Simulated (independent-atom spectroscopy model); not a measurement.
**X-ray reflectivity of AlN / SiO₂ / ZrO₂ / Ga₂O₃ / InP**

Model calculation of the specular X-ray reflectivity by Parratt recursion with Névot-Croce roughness and Henke factors; no beam divergence or background; θ is the grazing angle of incidence, not 2θ. Photon energy 6930.3 eV; layers from the top.

```tsv
layer	density (g/cm³)	thickness (nm)	roughness of its top (nm)
AlN	3.17	2.58	0.24
SiO₂	2.03	3.63	0.86
ZrO₂	5.05	15.8	0.57
Ga₂O₃	5.11	9.72	1
InP	4.81	substrate	0.92
```

(θ (°), log₁₀ R): (0.090, -0.01), (0.130, -0.01), (0.170, -0.01), (0.210, -0.02), (0.250, -0.03), (0.290, -0.05), (0.330, -0.11), (0.370, -0.61), (0.410, -1.68), (0.450, -2.20), (0.490, -2.48), (0.530, -2.61), (0.570, -2.44), (0.610, -2.13), (0.650, -2.12), (0.690, -2.22), (0.730, -2.21), (0.770, -2.20), (0.810, -2.31), (0.850, -2.45), (0.890, -2.50), (0.930, -2.55), (0.970, -2.70), (1.010, -2.92), (1.050, -3.06), (1.090, -3.18), (1.130, -3.41), (1.170, -3.73), (1.210, -3.96), (1.250, -4.14), (1.290, -4.44), (1.330, -4.41), (1.370, -4.16), (1.410, -4.07), (1.450, -4.05), (1.490, -3.97), (1.530, -3.89), (1.570, -3.88), (1.610, -3.92), (1.650, -3.96), (1.690, -3.99), (1.730, -4.05), (1.770, -4.16), (1.810, -4.26), (1.850, -4.36), (1.890, -4.49), (1.930, -4.67), (1.970, -4.85), (2.010, -4.98), (2.050, -5.09)

The reflectivity stays below one half from 0.37° on. Away from its ends the grid shows 2 minima deeper than 0.02 in log₁₀ R, and log₁₀ R is -5.1 at 2.05°.
